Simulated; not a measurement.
**Zn started on a Ga site next to a N vacancy in wurtzite GaN, 95 atoms, charge −1**

Level of theory: unnamed code, DFT, HSE06, PAW, plane waves.

The input as it was run:

```yaml
crystal:
  lattice:
    - [9.548238, 0.000000, 0.000000]
    - [0.000000, 11.025355, 0.000000]
    - [0.000000, 0.000000, 10.371236]
  atoms:
    - { symbol: Ga, position: [0.166259, 0.083474, 0.249913] }
    - { symbol: Ga, position: [0.165286, 0.081612, 0.749952] }
    - { symbol: Ga, position: [0.999607, 0.334035, 0.249846] }
    - { symbol: Ga, position: [0.999779, 0.333489, 0.749662] }
    - { symbol: Ga, position: [0.499521, 0.083985, 0.249971] }
    - { symbol: Ga, position: [0.499191, 0.084805, 0.749394] }
    - { symbol: Ga, position: [0.331920, 0.333107, 0.251542] }
    - { symbol: Ga, position: [0.340593, 0.333611, 0.742523], spin: 0.143 }
    - { symbol: Ga, position: [0.167169, 0.583410, 0.250284] }
    - { symbol: Ga, position: [0.169941, 0.582867, 0.749814] }
    - { symbol: Ga, position: [0.999816, 0.833635, 0.250307] }
    - { symbol: Ga, position: [0.999726, 0.833906, 0.750077] }
    - { symbol: Ga, position: [0.832242, 0.084303, 0.250596] }
    - { symbol: Ga, position: [0.830607, 0.088063, 0.749714] }
    - { symbol: Ga, position: [0.665766, 0.333934, 0.252446] }
    - { symbol: Ga, position: [0.654393, 0.347440, 0.747661], spin: 0.143 }
    - { symbol: Ga, position: [0.500260, 0.583193, 0.252939] }
    - { symbol: Ga, position: [0.512206, 0.573559, 0.749203], spin: 0.143 }
    - { symbol: Ga, position: [0.333396, 0.833051, 0.250954] }
    - { symbol: Ga, position: [0.336328, 0.830556, 0.749915] }
    - { symbol: Ga, position: [0.833512, 0.583484, 0.250043] }
    - { symbol: Ga, position: [0.835544, 0.583862, 0.749291] }
    - { symbol: Ga, position: [0.666740, 0.833740, 0.250234] }
    - { symbol: Ga, position: [0.667812, 0.835147, 0.750205] }
    - { symbol: Ga, position: [0.999593, 0.167336, 0.499327] }
    - { symbol: Ga, position: [0.999316, 0.167242, 0.000095] }
    - { symbol: Ga, position: [0.331913, 0.166338, 0.499528] }
    - { symbol: Ga, position: [0.332798, 0.167494, 0.998552] }
    - { symbol: Ga, position: [0.166762, 0.416204, 0.499987] }
    - { symbol: Ga, position: [0.166965, 0.416764, 0.998378] }
    - { symbol: Ga, position: [0.000971, 0.666379, 0.500101] }
    - { symbol: Ga, position: [0.000533, 0.666925, 0.000028] }
    - { symbol: Ga, position: [0.665673, 0.168823, 0.500802] }
    - { symbol: Ga, position: [0.665445, 0.168239, 0.999051] }
    - { symbol: Ga, position: [0.498723, 0.417121, 0.002001] }
    - { symbol: Ga, position: [0.335957, 0.665545, 0.501142] }
    - { symbol: Ga, position: [0.334260, 0.666608, 0.000069] }
    - { symbol: Ga, position: [0.166608, 0.916076, 0.500392] }
    - { symbol: Ga, position: [0.166902, 0.916711, 0.000000] }
    - { symbol: Ga, position: [0.832649, 0.416759, 0.499732] }
    - { symbol: Ga, position: [0.832178, 0.417150, 0.999204] }
    - { symbol: Ga, position: [0.667495, 0.667355, 0.499749] }
    - { symbol: Ga, position: [0.667053, 0.666911, 0.000265] }
    - { symbol: Ga, position: [0.500378, 0.917178, 0.499921] }
    - { symbol: Ga, position: [0.499917, 0.917112, 0.000232] }
    - { symbol: Ga, position: [0.833598, 0.917634, 0.500383] }
    - { symbol: Ga, position: [0.833218, 0.917795, 0.999973] }
    - { symbol: N, position: [0.999413, 0.166935, 0.188261] }
    - { symbol: N, position: [0.999670, 0.166864, 0.687935] }
    - { symbol: N, position: [0.332743, 0.166548, 0.187015] }
    - { symbol: N, position: [0.330747, 0.163051, 0.687563] }
    - { symbol: N, position: [0.166147, 0.417211, 0.186874] }
    - { symbol: N, position: [0.166990, 0.416809, 0.688445] }
    - { symbol: N, position: [0.000359, 0.667068, 0.188291] }
    - { symbol: N, position: [0.002857, 0.667306, 0.688559] }
    - { symbol: N, position: [0.665971, 0.167429, 0.187677] }
    - { symbol: N, position: [0.662965, 0.173938, 0.689533] }
    - { symbol: N, position: [0.498892, 0.416762, 0.189782] }
    - { symbol: N, position: [0.333799, 0.666746, 0.188582] }
    - { symbol: N, position: [0.340821, 0.661520, 0.689981] }
    - { symbol: N, position: [0.166835, 0.916514, 0.188315] }
    - { symbol: N, position: [0.168066, 0.913941, 0.688798] }
    - { symbol: N, position: [0.832546, 0.416928, 0.187665] }
    - { symbol: N, position: [0.833560, 0.417527, 0.687796] }
    - { symbol: N, position: [0.666827, 0.667006, 0.188555] }
    - { symbol: N, position: [0.671855, 0.670276, 0.687602] }
    - { symbol: N, position: [0.499760, 0.916906, 0.188500] }
    - { symbol: N, position: [0.501007, 0.917326, 0.688436] }
    - { symbol: N, position: [0.833435, 0.917483, 0.188274] }
    - { symbol: N, position: [0.833775, 0.920311, 0.688914] }
    - { symbol: N, position: [0.164959, 0.081851, 0.437925] }
    - { symbol: N, position: [0.165556, 0.083295, 0.938347] }
    - { symbol: N, position: [0.999456, 0.333806, 0.437751] }
    - { symbol: N, position: [0.999256, 0.333654, 0.938081] }
    - { symbol: N, position: [0.499654, 0.083577, 0.438099] }
    - { symbol: N, position: [0.499404, 0.083444, 0.937997] }
    - { symbol: N, position: [0.327151, 0.330037, 0.437564], spin: 0.143 }
    - { symbol: N, position: [0.333481, 0.333803, 0.935562] }
    - { symbol: N, position: [0.167722, 0.583618, 0.438536] }
    - { symbol: N, position: [0.167149, 0.584000, 0.938281] }
    - { symbol: N, position: [0.999656, 0.833174, 0.438540] }
    - { symbol: N, position: [0.999653, 0.833883, 0.938580] }
    - { symbol: N, position: [0.832571, 0.083680, 0.438856] }
    - { symbol: N, position: [0.832237, 0.084522, 0.938164] }
    - { symbol: N, position: [0.669921, 0.332258, 0.439023], spin: 0.143 }
    - { symbol: N, position: [0.664515, 0.334826, 0.937805] }
    - { symbol: N, position: [0.501539, 0.586705, 0.439838], spin: 0.143 }
    - { symbol: N, position: [0.500484, 0.583413, 0.939344] }
    - { symbol: N, position: [0.333238, 0.833400, 0.439313] }
    - { symbol: N, position: [0.333538, 0.833336, 0.938308] }
    - { symbol: N, position: [0.834376, 0.583865, 0.437862] }
    - { symbol: N, position: [0.833875, 0.584011, 0.938154] }
    - { symbol: N, position: [0.667465, 0.834788, 0.438087] }
    - { symbol: N, position: [0.666729, 0.833955, 0.938770] }
    - { symbol: Zn, position: [0.497466, 0.414978, 0.499572], spin: 0.143 }
  symmetry: { detect: false }
kpoints:
  mp_grid: { grid: [1, 1, 1], shift: [0.25, 0.25, 0.25] }
hamiltonian:
  xc: hse06
total_charge: -1
magnetization:
  spin_polarized: true
scf:
  occupations: { method: fermi_dirac, width: 0.01 }
output:
  forces: true
  eigenvalues: true
  populations: true
  charged_corrections: { epsilon: 9.5 }
  eigenstates: { kpoints: [[0.25, 0.25, 0.25]], e_range: [-6.0, 6.0], localisation: true }
```

Command:

```sh
dft run in.yaml --threads 4 --pin off --max-ram 42750MiB --runs-dir r --events-out ev --progress --plain --backend cuda --devices 0, --max-vram 37GiB
```

Output (machine lines and repeated set-up lines are left out; […] marks rows cut from tables):

```
Pseudopotentials: kind: paw
Functional definition: HSE06
  parameter a = 0.25
  parameter omega = 0.11/bohr
  exchange = pbe_x - a*pbe_x_sr(omega) + a*exact_x_sr(omega)
  correlation = pbe_c
Crystal: 95 atoms, lattice volume = 1091.808 Å³
Basis set: ecut = 420 eV, 21341 PW (Γ), exchange–correlation on 128×150×144 points (8 copies of the dense FFT grid, shifted against one another)
Bands: 526, of which v1, the nominal top of the filled ones, is band 430 counted from 1 (429 counted from 0)
Symmetry: 1 space group operations
k-points: 1
Non-local potential: Ga, projectors of the file, l = 0: 2, l = 1: 2, l = 2: 3, l = 3: 1
Non-local potential: N, projectors of the file, l = 0: 2, l = 1: 2, l = 2: 1
Non-local potential: Zn, projectors of the file, l = 0: 2, l = 1: 2, l = 2: 3, l = 3: 1
PAW form: soft (Blöchl's): semilocal exchange-correlation on the pseudo side does not see the compensation charge
PAW frozen core: Ga, regenerated for the run's functional, and the local potential with it (the file was generated under x = pbe(κ = 0.804, μ = 0.2195149727645171), c = pbe(β = 0.06672455060314922))
PAW frozen core: N, regenerated for the run's functional, and the local potential with it (the file was generated under x = pbe(κ = 0.804, μ = 0.2195149727645171), c = pbe(β = 0.06672455060314922))
PAW frozen core: Zn, regenerated for the run's functional, and the local potential with it (the file was generated under x = pbe(κ = 0.804, μ = 0.2195149727645171), c = pbe(β = 0.06672455060314922))
PAW one-centre angular grid: Ga, 590 points (default); XC on 64 Gauss nodes
PAW one-centre angular grid: N, 110 points (default); XC on 64 Gauss nodes
PAW one-centre angular grid: Zn, 590 points (default); XC on 64 Gauss nodes
Initial density: superposition of atomic densities (chi_scale 0.1, normalization cell, long waves kept (reshape's long-wave potential 0.34 eV rms))
Starting moments: Σ|m| = 1.001 μB on 7 of 95 sites
Initial wavefunctions: pseudopotential atomic-orbital guess
Functional: x = pbe(κ = 0.804, μ = 0.2195149727645171), c = pbe(β = 0.06672455060314922), warm-up for x = pbe(κ = 0.804, μ = 0.2195149727645171) + 0.25 (exact − pbe) at short range (hse, ω = 0.20786987370883472 Å⁻¹), c = pbe(β = 0.06672455060314922); HSE06 as pw.x's `hse` composes it (authors' and Libxc's form: `xc: wpbeh`)
iter 1 solved again at ethr=1.32e-2 eV; its pass at ethr=1.00e-1 eV (dr2=1.13e2 eV) is discarded
SCF iter   1: F=—  HF=-199226.375416 eV  |F-HF|=—  |Δ(HF+E_count)|=         —  Δρ=5.14e-2 (↑5.03e-2 ↓5.14e-2)  dr2=1.13e2  dr2_m=2.11e-1  M=0.698 μB ∫|m|=0.782 μB  β_m=0.30  ethr=1.32e-2  ⟨swp⟩=3.0  Hψ=5196  notcnv=0
preconditioner: auto → none  [insulator: Δε(μ)=0.035 eV  Ē_g=16.680 eV  σ=0.010 eV  W_gap=0.70  n_scr=330 (ndim 8)  ℏωp=32.9 eV  f_vac=0.000  D(μ)=25.67/eV (n_scr^D=158)]
[…]
Mixer restart at iter 7: flushing history
spin-set hold released at iteration 7 (site moments contracting): the magnetisation degrees of freedom join the quasi-Newton model from the next iteration; the mixer history was flushed
[…]
SCF 1 stopped early in 14 iterations: F = -199196.562647 eV  dr2 = 5.96e-7
  greatest PAW one-centre occupation: 0.995 electrons in one spin orbital (limit 2), on the Ga atom at site 32 (counted from 0), in its partial waves of l = 2
Initial density: handed on by an earlier stage of this run
Starting moments: Σ|m| = 1.001 μB on 7 of 95 sites; this step starts from the density that it was given
Initial wavefunctions: those handed on with the density
Functional: x = pbe(κ = 0.804, μ = 0.2195149727645171) + 0.25 (exact − pbe) at short range (hse, ω = 0.20786987370883472 Å⁻¹), c = pbe(β = 0.06672455060314922); HSE06 as pw.x's `hse` composes it (authors' and Libxc's form: `xc: wpbeh`)
Exchange kernel: α = 0.2500, screened, ω = 0.2079 Å⁻¹, Wigner–Seitz truncation, v(0) = 917.3980 eV·Å³, q-mesh 1×1×1, nearest image of the exchange supercell L = 9.55 Å, pair-density grid 48×54×50, without the augmentation charges, whose exchange is taken in its separable form (sized by the pseudopotential files, 64×75×72 at the most), smooth part of the exchange summed in real space on grids 64×78
Frozen-core exchange: fock
[…]
preconditioner: auto → none  [insulator: Δε(μ)=0.886 eV  Ē_g=19.608 eV  σ=0.010 eV  W_gap=1.00  n_scr=330 (ndim 8)  ℏωp=32.9 eV  f_vac=0.008  D(μ)=0.00/eV (n_scr^D=0)]
[…]
SCF 2 stopped early in 7 iterations: F = -199219.785946 eV  dr2 = 4.70e-5
  Residual-converged pass: ⟨swp⟩=2.0  Hψ=1652  notcnv=0  max |occ|·‖R‖ = 5.3e-6 eV (tolerance 6.7e-6 eV)  dr2=4.71e-5  dr2_m=1.63e-6  dr2_onsite=9.30e-6  max |Δocc| = 0.0e0
  greatest PAW one-centre occupation: 0.996 electrons in one spin orbital (limit 2), on the Ga atom at site 32 (counted from 0), in its partial waves of l = 2
hybrid outer 1: dexx = +4.571e-1 eV, tail = 1.11e-3 eV
[…]
preconditioner: auto → none  [insulator: Δε(μ)=1.041 eV  Ē_g=19.433 eV  σ=0.010 eV  W_gap=1.00  n_scr=330 (ndim 8)  ℏωp=32.9 eV  f_vac=0.010  D(μ)=0.00/eV (n_scr^D=0)]
[…]
SCF iter   9: F=—  HF=-199219.773985 eV  |F-HF|=—  |Δ(HF+E_count)|=  5.82e-10  Δρ=1.23e-7 (↑1.23e-7 ↓1.13e-7)  dr2=1.06e-9  dr2_m=1.65e-11  M=1.000 μB ∫|m|=1.166 μB  β_m=0.54  ethr=2.37e-12 (applied; sched 1.00e-12)  ⟨swp⟩=10.0  Hψ=1968  notcnv=0
SCF iter  10: F=-199219.773985 eV  HF=-199219.773985 eV  |F-HF|=0.00e0  |Δ(HF+E_count)|=  4.37e-10  Δρ=5.01e-8 (↑5.01e-8 ↓4.54e-8)  dr2=5.35e-11  dr2_m=1.25e-11  M=1.000 μB ∫|m|=1.166 μB  ethr=4.13e-12 (applied; sched 1.00e-12)  ⟨swp⟩=2.0  Hψ=1911  notcnv=0
SCF 3 converged in 10 iterations: F = -199219.773985 eV  dr2 = 5.35e-11
  Residual-converged pass: ⟨swp⟩=3.0  Hψ=2425  notcnv=0  max |occ|·‖R‖ = 2.1e-7 eV (tolerance 2.7e-7 eV)  dr2=6.41e-11  dr2_m=1.50e-11  dr2_onsite=2.60e-11  max |Δocc| = 0.0e0
hybrid outer 2: dexx = +3.031e-5 eV, tail = 4.76e-7 eV, Δε = 4.15e-3 eV (about 9.95e-5 eV left of the loop's levels), ΔF = 7.97e-3 eV/Å (tail 8.93e-4)
NSCF: frozen V_eff on 1 k-points
this state was not tested for a lower state beside it, because the functional holds exact exchange (a hybrid, or Hartree-Fock), whose exchange loop this test does not read (fock_operator); the stability check (scf.self_checks: high) cannot read this state: a pseudopotential is PAW: the check reads norm-conserving sets alone
hybrid SCF converged: 2 outer / 17 inner (+14 warm-up), last move |dexx| = 3.03e-5 eV, tail = 4.76e-7 eV
Magnetization: 1.0000 μB (430.0000 up, 429.0000 down)
Absolute magnetization: 1.1445 μB (∫|ρ↑−ρ↓|, with the PAW one-centre terms)
Spin contamination: 0.0055 ħ² per cell (⟨S²⟩ above its minimum at these occupations)
Per-site moments (μB) at R_I (Å): [(9.549705296339732e-5, 0.8031963326149165), (0.0033898689925185264, 0.7956920015374108), (7.067048702828103e-5, 0.8036461672292993), (0.004723377301070822, 0.8024979309316873), (0.00021170047306062775, 0.8030187797717572), (-0.00017180972163893007, 0.7979739508844325), (0.0015281435033668573, 0.7961712721165186), (0.06582228718750653, 0.8114792382237705), (0.0002
Free energy (F): -199219.773977 eV
Harris-Foulkes:  -199219.773977 eV  (|F-HF|=0.00e0)
Internal energy: -199219.773977 eV  (E = F + TS)
E sigma→0 (E₀):  -199219.773977 eV
Fermi energy:    12.298426 eV
--- Per-component energies (eV) ---
  E_band       = -2166.269328
  E_kinetic    = 11744.733586
  E_local      = -93685.829190  (includes V_loc(G=0)·N_el)
  E_nonlocal   = 22935.318664
  E_hartree    = 43220.431302
  E_xc         = -4986.499977
  E_vxc        = -5090.238074  (∫ρ·V_xc dr)
  E_exx        = -2957.498552  (= α·E_x^exact, valence–valence)
  E_paw        = -99845.308950  (= ΣΔE_a)
  E_vpaw       = -18596.100591  (= ΣTr[D̂ρ^β])
  E_aug_tail   = 0.002114  (compensation charges beyond the density's cutoff)
  E_ewald      = -75649.998339
  E_core_change = 4.875338  (= ΣΔE_core)
  E_smearing   = -0.000000  (= −TS)
  E_closure    = 0.000027  (closes the sum)
  E_deformation_potential = -17.913124  (in the stress; not in F)
  Σ components = -199219.773977   (vs F -199219.773977, Δ=0.00e0)
--- Forces (eV/Å), atoms counted from 1 ---
  atom   1  Ga     0.01145385     0.00986380    -0.00990467
  atom   2  Ga     0.05115244     0.03640801    -0.05246617
  atom   3  Ga     0.00196956     0.01445616    -0.00511634
  atom   4  Ga    -0.00033088     0.05895817    -0.06273494
  atom   5  Ga    -0.00073549     0.01383590    -0.01569729
  atom   6  Ga    -0.03705787     0.05164022    -0.03152162
  atom   7  Ga    -0.00033221     0.00334782     0.02959805
  atom   8  Ga    -0.06279567    -0.06534208    -0.01529221
  atom   9  Ga     0.01118793    -0.01444301    -0.01693491
  atom  10  Ga     0.01518726    -0.05553694    -0.02827216
  atom  11  Ga     0.00297317    -0.00435606    -0.01877774
  atom  12  Ga     0.00824249    -0.00615805    -0.02955514
  atom  13  Ga    -0.00497799     0.01146020    -0.01496155
  atom  14  Ga     0.00155114     0.01490566    -0.03142833
  atom  15  Ga     0.00410589     0.00477617     0.02141765
  atom  16  Ga     0.04208624     0.13619957     0.04394007
  atom  17  Ga     0.00030593    -0.00343905     0.02419857
  atom  18  Ga     0.16502732    -0.00983780     0.02868666
  atom  19  Ga     0.00826634    -0.01390121    -0.01664516
  atom  20  Ga     0.00628442    -0.01314213    -0.02580003
  atom  21  Ga    -0.00739036    -0.01174881    -0.01036412
  atom  22  Ga    -0.07611720    -0.04662001    -0.04335965
  atom  23  Ga    -0.00372880    -0.01268264    -0.00981570
  atom  24  Ga     0.00856800    -0.06010605    -0.05200699
  atom  25  Ga    -0.00011782     0.02032246    -0.00736093
  atom  26  Ga     0.00254761     0.01633132    -0.03266597
  atom  27  Ga     0.00066363     0.05919205     0.02113728
  atom  28  Ga    -0.00483320     0.05079796    -0.03585527
  atom  29  Ga     0.03702027    -0.03155686     0.01083041
  atom  30  Ga     0.03005299    -0.03067042    -0.03707781
  atom  31  Ga    -0.00621187    -0.01678930    -0.01074965
  atom  32  Ga    -0.00668748    -0.01715135    -0.03158930
  atom  33  Ga    -0.00579806     0.05260717    -0.01788626
  atom  34  Ga    -0.00817398     0.03341951    -0.02917539
  atom  35  Ga    -0.01022754    -0.00498776    -0.07790037
  atom  36  Ga     0.03950787    -0.03404041    -0.02170044
  atom  37  Ga     0.02544872    -0.02618552    -0.03109713
  atom  38  Ga     0.00453276     0.00706040    -0.01154357
  atom  39  Ga     0.00073260     0.00392793    -0.02831238
  atom  40  Ga    -0.03888593    -0.02169979     0.01966662
  atom  41  Ga    -0.01792064    -0.01275741    -0.03817508
  atom  42  Ga    -0.03757697    -0.03793007     0.02498901
  atom  43  Ga    -0.02547766    -0.02452379    -0.03912016
  atom  44  Ga    -0.00000898    -0.00037763    -0.01294078
  atom  45  Ga     0.00043485     0.00762453    -0.03119991
  atom  46  Ga    -0.01452887     0.00571451    -0.01020409
  atom  47  Ga    -0.01008928    -0.00007085    -0.02961602
  atom  48  N     -0.00095448    -0.00960477     0.02137061
  atom  49  N     -0.01214315    -0.02584303     0.02417569
  atom  50  N     -0.00546268    -0.02194488     0.02443618
  atom  51  N     -0.09476811    -0.16217544     0.02747496
  atom  52  N     -0.01776516     0.00868872     0.02509755
  atom  53  N     -0.09808318     0.00103017     0.02414378
  atom  54  N     -0.00076269     0.01302851     0.02245705
  atom  55  N      0.00523330     0.02385291     0.01517357
  atom  56  N      0.00193101    -0.02774712     0.02087055
  atom  57  N      0.01020130    -0.04202373     0.00568161
  atom  58  N      0.00309469     0.00428718     0.01063916
  atom  59  N     -0.01962129     0.02226927     0.01674866
  atom  60  N     -0.03071837     0.01137835     0.01076550
  atom  61  N     -0.00977378    -0.00337478     0.01832685
  atom  62  N     -0.02659293    -0.00085751     0.02222649
  atom  63  N      0.01165277     0.01450299     0.01536394
  atom  64  N      0.12988610    -0.00798255     0.01247223
  atom  65  N      0.01818210     0.01722085     0.01409121
  atom  66  N      0.06054246     0.18395306     0.01569013
  atom  67  N      0.00239857    -0.00336080     0.02106678
  atom  68  N      0.00014421     0.00137046     0.01589822
  atom  69  N      0.00039866    -0.00355432     0.02000737
  atom  70  N      0.01348873    -0.00228990     0.02099662
  atom  71  N     -0.00727318    -0.02222923     0.00434914
  atom  72  N     -0.00626840    -0.02496816     0.03046244
  atom  73  N     -0.00069155    -0.01323331    -0.00119570
  atom  74  N     -0.00168606    -0.00779306     0.03783143
  atom  75  N      0.00420008    -0.02698890     0.00686509
  atom  76  N      0.00839699    -0.01971947     0.03046389
  atom  77  N     -0.16807750    -0.09735380    -0.11976934
  atom  78  N     -0.03777142    -0.01633304     0.13145071
  atom  79  N     -0.01601783     0.01960825     0.00789157
  atom  80  N     -0.01265266     0.01391215     0.02785615
  atom  81  N      0.00377690     0.00734894     0.01522536
  atom  82  N      0.00077882     0.00361600     0.01936781
  atom  83  N      0.01158891    -0.01896754     0.00731923
  atom  84  N      0.00787086    -0.00972319     0.02441445
  atom  85  N      0.15096316    -0.09706202    -0.05993397
  atom  86  N      0.00664855    -0.03944231     0.06328545
  atom  87  N     -0.00983777     0.18963407    -0.06744463
  atom  88  N     -0.02907105     0.04547621     0.08763805
  atom  89  N     -0.00359236     0.01298957     0.01322832
  atom  90  N     -0.00048577     0.00676572     0.02587021
  atom  91  N      0.02224854     0.01907085     0.00244982
  atom  92  N      0.02625542     0.01702627     0.03839742
  atom  93  N      0.00967111     0.01400788     0.00500180
  atom  94  N      0.00975278     0.01622218     0.02940607
  atom  95  Zn    -0.00864618     0.00044462     0.01272640
  max |Σ_I F_I| component: 2.03e-3 eV/Å
--- Charged-cell corrections in eV (Makov–Payne, q = -1.000 e, ε = 9.500) ---
  F (periodic)     = -199219.773977  (uncorrected; the corrections below are reported, never added to it)
  E_corr1          = +0.207719  (monopole, q²α_M/2εL)
  F Makov-Payne    = -199219.566259  (F + E_corr1; no measured alignment; for a localised charge, not one spread in a band: unchecked)
--- Band table (eV) ---
  k-point 0 ↑: bands = ["-8.5720", "-8.3697", "-8.3436", "-8.3308", "-8.2261", "-8.2055", "-8.2036", "-8.1932", "-8.1844", "-8.1780", "-8.1550", "-8.1424", "-8.1366", "-8.1336", "-8.1284", "-8.1246", "-8.1178", "-8.1169", "-8.1148", "-8.1063", "-8.0992", "-8.0951", "-8.0940", "-8.0884", "-8.0835", "-8.0811", "-8.0757", "-8.0703", "-8.0681", "-8.0648", "-8.0604", "-8.0493", "-8.0464", "-8.0423", "- …
  k-point 0 ↓: bands = ["-8.5645", "-8.3635", "-8.3372", "-8.3235", "-8.2193", "-8.2009", "-8.1990", "-8.1880", "-8.1811", "-8.1755", "-8.1527", "-8.1396", "-8.1337", "-8.1304", "-8.1249", "-8.1214", "-8.1152", "-8.1132", "-8.1113", "-8.1032", "-8.0965", "-8.0924", "-8.0894", "-8.0844", "-8.0800", "-8.0761", "-8.0714", "-8.0665", "-8.0647", "-8.0610", "-8.0529", "-8.0453", "-8.0376", "-8.0330", "- …
--- Löwdin populations: 95 sites ---
  site symbol       q [e]    m [muB]
     0     Ga     12.1791     0.0006
     1     Ga     12.1846     0.0121
[…]
    93      N      5.7930     0.0003
    94     Zn     10.5164     0.0042
  spilling = 0.002467 (of n_electrons = 859.000000)
```

Absolute energies hang on the potentials; compare differences alone.

The atoms are those of an earlier PBEsol relaxation. One k point and one spin start were run, so the state needn't be the lowest, and an added charge can sit in a band of the host.

Time: 2.1 min of wall time on one NVIDIA H100 with 4 processor threads, on a host shared with other runs; peak host memory 4.7 GiB.
